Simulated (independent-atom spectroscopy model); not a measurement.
Calculated: angle-resolved photoelectron peak ratio of a uniform film on a substrate, with effective attenuation lengths from TPP-2M inelastic mean free paths (nominal band gaps) corrected for elastic scattering by the single-scattering albedo, Dirac-Hartree-Slater cross sections, magic-angle geometry in the dipole approximation. Angles are from the surface normal. Film NiO (6.17 g/cm³) on Si (2.33 g/cm³), photon energy 9251.7 eV, peaks Ni 1s (film) and Si 1s (substrate).

Attenuation lengths: 1.44 nm for the film peak in the film, 9.06 nm for the substrate peak in the film and 12.1 nm in the substrate.

**Question.** The model is R = R∞·[1 − exp(−d/(L_f cos θ))]/exp(−d/(L_s cos θ)), with L_f and L_s the lengths of the film and substrate peaks in the film, and R∞ = 1.429 the ratio of the two bulk signals. How thick is the film?

```tsv
emission angle (°)	film/substrate ratio
0	1.51
10	1.53
20	1.57
30	1.66
40	1.79
45	1.88
50	2.00
55	2.14
```

**Answer.** d = 2.4 nm. At normal emission 1 − exp(−d/L_f) = 0.811 and exp(−d/L_s) = 0.767, which gives R ≈ 1.51.
